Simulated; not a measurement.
An unnamed-code run. Input:

Unnamed-code input:
```yaml
crystal:
  lattice:
    - [9.4401485158, 0.0, 0.0]
    - [-4.7200742579, 8.1754084302, 0.0]
    - [0.0, 0.0, 3.414127016]
  atoms:
    - { symbol: In, position: [0.6666666667, 0.3333333333, 0.25] }
    - { symbol: In, position: [0.3333333333, 0.6666666667, 0.75] }
    - { symbol: Cl, position: [0.7834821528, 0.2165178472, 0.75] }
    - { symbol: Cl, position: [0.2165178472, 0.7834821528, 0.25] }
    - { symbol: Cl, position: [0.5669643056, 0.7834821528, 0.25] }
    - { symbol: Cl, position: [0.4330356944, 0.2165178472, 0.75] }
    - { symbol: Cl, position: [0.7834821528, 0.5669643056, 0.75] }
    - { symbol: Cl, position: [0.2165178472, 0.4330356944, 0.25] }
kpoints:
  mp_grid: { grid: [4, 4, 8] }
hamiltonian:
  xc: r2scan
  pseudopotentials: { kind: paw }
scf:
  occupations: { method: gaussian, width: 0.01 }
relax:
  f_tol: 0.01
  max_steps: 60
  cell: { stress_tol: 0.008 }
output: { eigenvalues: true }
```

Output (shortened):

```
Relaxation: its limit of steps is 60 (relax.max_steps)
Pseudopotentials: kind: paw
Pseudopotential: In, paw, valence charge 13
Pseudopotential: Cl, paw, valence charge 7
Functional definition: r2SCAN
Crystal: 8 atoms, lattice volume = 263.492 Å³
Basis set: ecut = 500 eV, 6661 PW (Γ), exchange–correlation on 288×288×100 points (64 copies of the dense FFT grid, shifted against one another)
Bands: 42, of which v1, the nominal top of the filled ones, is band 34 counted from 1 (33 counted from 0)
Symmetry: 24 space group operations
Space group: P63/mmc (ITA 194), of the structure as read, at distance tolerance 6.4e-5 Å
k-points: 20 of 128
PAW frozen core: In, regenerated for the run's functional
PAW frozen core: Cl, regenerated for the run's functional
Initial wavefunctions: pseudopotential atomic-orbital guess
Eigensolver: davidson
Functional: x = r2scan, c = r2scan; τ floored in thin density (d = 2e-4 eV/Å³)
SCF iter   1: F=—  HF=-17734.708959 eV  |F-HF|=—  |Δ(HF+E_count)|=         —  Δρ=6.25e-3  dr2=1.01e-1  dr2_τ=3.93e-2  ethr=1.77e-3  ⟨swp⟩=8.2  Hψ=3819  notcnv=0
all-band conjugate gradients solve this SCF's bands
preconditioner: auto → Resta (q_TF=auto, 2.177 Å⁻¹)
SCF iter   2: F=—  HF=-17734.754182 eV  |F-HF|=—  |Δ(HF+E_count)|=   4.52e-2  Δρ=3.27e-3  dr2=2.12e-2  dr2_τ=6.50e-4  ethr=1.48e-4  ⟨swp⟩=3.0  Hψ=1645  notcnv=0  defer=34
SCF iter   3: F=—  HF=-17734.753985 eV  |F-HF|=—  |Δ(HF+E_count)|=   1.98e-4  Δρ=4.70e-4  dr2=6.41e-4  dr2_τ=8.01e-5  ethr=3.12e-5  ⟨swp⟩=4.0  Hψ=1591  notcnv=0  defer=34
SCF iter   4: F=—  HF=-17734.754020 eV  |F-HF|=—  |Δ(HF+E_count)|=   3.48e-5  Δρ=9.69e-5  dr2=2.16e-5  dr2_τ=1.97e-6  ethr=9.43e-7  ⟨swp⟩=2.0  Hψ=1275  notcnv=0  defer=34
SCF iter   5: F=—  HF=-17734.753821 eV  |F-HF|=—  |Δ(HF+E_count)|=   1.99e-4  Δρ=3.14e-5  dr2=2.21e-6  dr2_τ=2.56e-7  ethr=3.17e-8  ⟨swp⟩=2.9  Hψ=1523  notcnv=0  defer=34
SCF iter   6: F=-17734.753822 eV  HF=-17734.753822 eV  |F-HF|=5.29e-8  |Δ(HF+E_count)|=   1.34e-6  Δρ=4.45e-6  dr2=7.80e-8  dr2_τ=1.95e-9  ethr=1.47e-10  ⟨swp⟩=10.7  Hψ=4459  notcnv=0
SCF 1 converged in 6 iterations: F = -17734.753822 eV  dr2 = 7.80e-8
relax step   1: F+E_penalty+E_count = -17734.75382215 eV  Δ(F+E_penalty+E_count) = +0.000e0 eV  max|allowed force component| = 1.655e-3 eV/Å  Δτ_max = 0.0000 Å  P = +0.004 GPa  Ω = 263.492 Å³  (6 SCF iters, dr2 threshold 1.00e-7 eV, accepted)
Crystal: 8 atoms, lattice volume = 263.492 Å³
Initial density: handed on by an earlier stage of this run
Initial wavefunctions: pseudopotential atomic-orbital guess (no wavefunctions were taken with the density)
iter 1 solved again at ethr=2.08e-7 eV; its pass at ethr=3.10e-3 eV (dr2=1.41e-4 eV) is discarded
SCF iter   1: F=—  HF=-17734.754036 eV  |F-HF|=—  |Δ(HF+E_count)|=         —  Δρ=4.55e-6  dr2=7.74e-8  dr2_τ=2.18e-9  ethr=2.08e-7  ⟨swp⟩=4.0  Hψ=6506  notcnv=0
preconditioner: auto → Resta (q_TF=auto, 2.177 Å⁻¹)
SCF iter   2: F=—  HF=-17734.753822 eV  |F-HF|=—  |Δ(HF+E_count)|=   2.14e-4  Δρ=2.78e-6  dr2=3.39e-8  dr2_τ=7.04e-10  ethr=1.14e-10  ⟨swp⟩=2.8  Hψ=1482  notcnv=0
SCF iter   3: F=—  HF=-17734.753822 eV  |F-HF|=—  |Δ(HF+E_count)|=   2.90e-8  Δρ=8.85e-7  dr2=2.78e-9  dr2_τ=3.81e-10  ethr=4.98e-11  ⟨swp⟩=2.1  Hψ=1260  notcnv=0
SCF iter   4: F=—  HF=-17734.753822 eV  |F-HF|=—  |Δ(HF+E_count)|=  3.75e-10  Δρ=3.06e-7  dr2=1.50e-10  dr2_τ=1.91e-11  ethr=4.08e-12  ⟨swp⟩=2.0  Hψ=1170  notcnv=0
SCF iter   5: F=—  HF=-17734.753822 eV  |F-HF|=—  |Δ(HF+E_count)|=  1.02e-10  Δρ=5.43e-8  dr2=9.61e-12  dr2_τ=1.68e-12  ethr=1.00e-12  ⟨swp⟩=1.0  Hψ=840  notcnv=0
SCF iter   6: F=-17734.753822 eV  HF=-17734.753822 eV  |F-HF|=3.64e-12  |Δ(HF+E_count)|=  3.64e-12  Δρ=2.01e-8  dr2=1.07e-12  dr2_τ=1.25e-13  ethr=1.00e-12  ⟨swp⟩=5.2  Hψ=3682  notcnv=0
SCF 2 converged in 6 iterations: F = -17734.753822 eV  dr2 = 1.07e-12
relax step   2: F+E_penalty+E_count = -17734.75382217 eV  Δ(F+E_penalty+E_count) = -1.070e-8 eV  max|allowed force component| = 1.624e-3 eV/Å  Δτ_max = 0.0000 Å  P = +0.004 GPa  Ω = 263.492 Å³  stress off target by 6.83e-3 GPa  SCF on the basis re-selected at this cell (its energy is not comparable with the rows above)  (6 SCF iters)
basis re-selected at this cell: Δ(F+E_penalty+E_count) = -1.070e-8 eV, ΔP =  0.000 GPa vs the last step
the relaxation is at rest under the 24 symmetry operations that the run kept from its start: a minimum is not shown …
SCF converged after 6 iterations
Free energy (F): -17734.753822 eV
Harris-Foulkes:  -17734.753822 eV  (|F-HF|=3.64e-12)
Internal energy: -17734.753822 eV  (E = F + TS)
E sigma→0 (E₀):  -17734.753822 eV
Fermi energy:    1.751220 eV
--- Per-component energies (eV) ---
  E_band       = -497.881748
  E_kinetic    = 1449.826130
  E_local      = -6733.713449  (includes V_loc(G=0)·N_el)
  E_nonlocal   = 912.418276
  E_hartree    = 2721.303589
  E_xc         = -1020.128153
  E_vxc        = -1012.642290  (∫ρ·V_xc dr)
  E_paw        = -12378.424774  (= ΣΔE_a)
  E_vpaw       = -613.073911  (= ΣTr[D̂ρ^β])
  E_aug_tail   = 0.000231  (compensation charges beyond the density's cutoff)
  E_vtau       = 56.696132  (kinetic-family band-sum trace: ∫τ·v_τ [+ j·A + Jᵃ·Aᵃ] dr)
  E_ewald      = -2687.148324
  E_core_change = 1.112651  (= ΣΔE_core)
  E_smearing   =  0.000000  (= −TS)
  E_closure    = 0.000000  (closes the sum)
  Σ components = -17734.753822   (vs F -17734.753822, Δ=0.00e0)
  [band-id]    e_kinetic+e_local+e_nonlocal+2·e_hartree+e_vxc+e_vpaw+e_augmentation_tail+e_vtau = -497.881702   (vs E_band -497.881748, Δ=4.58e-5)
--- Forces (eV/Å), atoms counted from 1 ---
  atom   1  In     0.00000000     0.00000000     0.00000000
  atom   2  In     0.00000000     0.00000000     0.00000000
  atom   3  Cl     0.00140655    -0.00081207     0.00000000
  atom   4  Cl    -0.00140655     0.00081207     0.00000000
  atom   5  Cl     0.00140655     0.00081207     0.00000000
  atom   6  Cl    -0.00140655    -0.00081207     0.00000000
  atom   7  Cl     0.00000000     0.00162414     0.00000000
  atom   8  Cl     0.00000000    -0.00162414     0.00000000
  max |Σ_I F_I| component: 3.11e-18 eV/Å
--- Stress (GPa, compression-positive) ---
        0.006826       0.000000       0.000000
        0.000000       0.006826       0.000000
        0.000000       0.000000      -0.003009
  P = ⅓ Tr σ = 0.0035 GPa (0.035 kbar)
  The stress holds the Pulay correction. Without it, at fixed plane waves, as pw.x and ABINIT print it: P = -0.0088 GPa
  The stress includes an estimate of the error left by incomplete SCF convergence (largest component 0.0000 GPa).
--- Band table (eV; the first three rows and the last of 20) ---
  k-point 0: bands = ["-14.7725", "-14.6638", "-14.2985", "-14.2985", "-14.2528", "-14.2528", "-13.5368", "-13.5368", "-13.5366", "-13.5366", "-13.5327", "-13.5026", "-13.0842", "-13.0842", "-13.0723", "-13.0723", "-4.5926", "-4.3265", "-2.2362", "-2.2362", "-2.1615", "-2.1615", "-1.1628", "-1.0766", "-1.0766", "-1.0391", "-1.0157", "-0.4517", "-0.4517", "-0.2685", "-0.2685", "-0.2069", "-0.2069", "-0.0667", "3.7073", "4.2997", "7.4193", "7.4193", "7.5871", "7.6857", "7.6857", "8.6705"]
  k-point 1: bands = ["-14.6788", "-14.5744", "-14.3454", "-14.3454", "-14.3077", "-14.3077", "-13.5547", "-13.5547", "-13.5545", "-13.5545", "-13.5060", "-13.4789", "-12.9674", "-12.9674", "-12.9494", "-12.9494", "-4.5330", "-4.3264", "-2.1234", "-2.1234", "-2.1224", "-2.1224", "-1.6794", "-1.6725", "-1.0114", "-1.0114", "-0.9400", "-0.6784", "-0.6784", "-0.6321", "-0.6321", "-0.4226", "-0.4226", "-0.0521", "4.1351", "4.4592", "7.7717", "7.8456", "7.8456", "7.8477", "7.8477", "8.1836"]
  k-point 2: bands = ["-14.4492", "-14.4492", "-14.4339", "-14.4265", "-14.4265", "-14.3453", "-13.5600", "-13.5600", "-13.5598", "-13.5598", "-13.4445", "-13.4259", "-12.7232", "-12.7232", "-12.6992", "-12.6992", "-4.4331", "-4.4216", "-2.7742", "-2.5607", "-2.2146", "-2.2146", "-1.9278", "-1.9278", "-1.5133", "-1.5133", "-1.2161", "-1.2161", "-0.7901", "-0.7901", "-0.7347", "-0.3956", "-0.3956", "-0.0332", "4.2676", "4.4275", "7.6544", "7.7281", "7.7281", "8.1919", "8.1919", "8.3324"]
  k-point 19: bands = ["-14.5740", "-14.5740", "-14.5739", "-14.5739", "-13.9966", "-13.9966", "-13.5385", "-13.5385", "-13.5385", "-13.5385", "-13.3751", "-13.3751", "-12.3912", "-12.3912", "-12.3909", "-12.3909", "-4.8877", "-4.8877", "-3.2366", "-3.2366", "-2.8583", "-2.8583", "-2.8459", "-2.8459", "-1.2356", "-1.2356", "-1.2228", "-1.2228", "-0.4388", "-0.4388", "-0.4347", "-0.4347", "-0.1985", "-0.1985", "3.5496", "3.5496", "7.0790", "7.0790", "7.2117", "7.2117", "8.7244", "8.7244"]
  band table: 42 of 42 bands, residual norms ≤ 1.0e-3 eV
--- Relaxed structure (1 steps of the walk, 1 accepted, 1 SCFs on fresh bases) ---
  F+E_penalty+E_count = -17734.75382217 eV   max|allowed force component| = 1.624e-3 eV/Å   (the final SCF, on the basis selected at the relaxed cell)
to start a new deck from the relaxed geometry:
  cell:  # Å, volume = 263.4923 Å³
    - [9.440148515811105, 0.0, 0.0]
    - [-4.720074257905552, 8.175408430190382, 0.0]
    - [0.0, 0.0, 3.414127016]
  atoms:
    - { symbol: In, position: [0.6666666666666667, 0.33333333333333337, 0.25000000000000006] }
    - { symbol: In, position: [0.33333333333333337, 0.6666666666666669, 0.7500000000000001] }
    - { symbol: Cl, position: [0.7834821528, 0.21651784720000003, 0.7500000000000001] }
    - { symbol: Cl, position: [0.21651784720000003, 0.7834821528000001, 0.25000000000000006] }
    - { symbol: Cl, position: [0.5669643056000001, 0.7834821528000001, 0.25000000000000006] }
    - { symbol: Cl, position: [0.4330356944, 0.21651784720000003, 0.7500000000000001] }
    - { symbol: Cl, position: [0.7834821528, 0.5669643056, 0.7500000000000001] }
    - { symbol: Cl, position: [0.21651784720000003, 0.43303569440000006, 0.25000000000000006] }
```

Cost: roughly 80 core-seconds on shared cores.

Space group P6_3/mmc. The workflow started from a Materials Project entry (that database holds measured and hypothetical structures alike); the Crystallography Open Database copy checked does not list it. COD files the formula under space group No. 12, so this cell is another polymorph or a model. Its standing as an ambient phase is unchecked. The r²SCAN relaxation kept the symmetry of its start; its stability against distortions is not shown here. A crystal of weakly bound chains computed without a dispersion correction: the cell and the soft elastic constants depend strongly on that. Spin–orbit coupling is left out wherever it is not named.

Potentials: the later of the program's two PAW sets.

The unnamed code is a plane-wave DFT program.
